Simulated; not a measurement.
Hf2S (space group P6_3/mmc)

```
Hf2S
1.0
    3.34533     0.00000     0.00000
   -1.67266     2.89714     0.00000
    0.00000     0.00000    11.67115
Hf S
4 2
Direct
  0.66667   0.33333   0.89876
  0.33333   0.66667   0.10124
  0.33333   0.66667   0.39876
  0.66667   0.33333   0.60124
  0.00000   0.00000   0.75000
  0.00000   0.00000   0.25000
```

This relaxed cell (volume V₀) is scaled evenly in all directions, its shape held. The atoms relax within the cell's symmetry.

The numbers are results of PBEsol (plane waves to 420 eV, PAW, scalar-relativistic), not measurements. k mesh 16×16×4 (Γ-centred), Fermi-Dirac smearing 0.05 eV. The energy includes the smearing's −TS. Compression counts positive. With the shape held, the modulus is that of even scaling; a crystal free to change shape is softer. Hf2S is run without spin polarisation. Hf2S was relaxed with its symmetry unable to fall. Spin-orbit coupling is left out, though Hf is heavy. This structure of Hf2S comes from the Materials Project and wasn't matched to a measured cell, so whether it has been observed is unchecked. ΔE is measured from the relaxed starting cell. The last digit holds for this mesh only.

```json
[
 {"V (Å³/atom)": "15.836", "ΔE (meV/atom)": "withheld"},
 {"V (Å³/atom)": "16.339", "ΔE (meV/atom)": "190.4"},
 {"V (Å³/atom)": "16.842", "ΔE (meV/atom)": "116.1"},
 {"V (Å³/atom)": "17.344", "ΔE (meV/atom)": "62.2"},
 {"V (Å³/atom)": "17.847", "ΔE (meV/atom)": "26.4"},
 {"V (Å³/atom)": "18.350", "ΔE (meV/atom)": "6.3"},
 {"V (Å³/atom)": "18.853", "ΔE (meV/atom)": "0.0"},
 {"V (Å³/atom)": "19.355", "ΔE (meV/atom)": "5.8"},
 {"V (Å³/atom)": "19.858", "ΔE (meV/atom)": "22.1"},
 {"V (Å³/atom)": "20.361", "ΔE (meV/atom)": "47.6"},
 {"V (Å³/atom)": "20.864", "ΔE (meV/atom)": "81.2"},
 {"V (Å³/atom)": "21.366", "ΔE (meV/atom)": "121.7"},
 {"V (Å³/atom)": "21.869", "ΔE (meV/atom)": "168.2"}
]
```

Question: Fit a third-order Birch-Murnaghan form (E₀, V₀, B₀, B₀′ free) to the given rows and predict ΔE at V = 15.836.

Answer: Least squares on the 12 given rows: ΔE = E₀ + (9V₀B₀/16)·y²·[2 + (B₀′ − 4)y], y = (V₀/V)^(2/3) − 1, with V₀ = 18.852 Å³/atom, B₀ = 143.4 GPa (160.2 GPa = 1 eV/Å³; the term in eV is multiplied by 1000), B₀′ = 4.03, E₀ = 0.10 meV/atom; root-mean-square residual 0.10 meV/atom. At 15.836 the fit gives 289.0 meV/atom; the calculation gives 288.1 meV/atom, so the extrapolation is off by 0.9 (+0.3 %). For the pressure the fit gives 35.5 GPa against the computed 35.2 GPa.

(A scan under strain: stresses follow from slopes of the energy per volume, elastic moduli from its curvatures.)
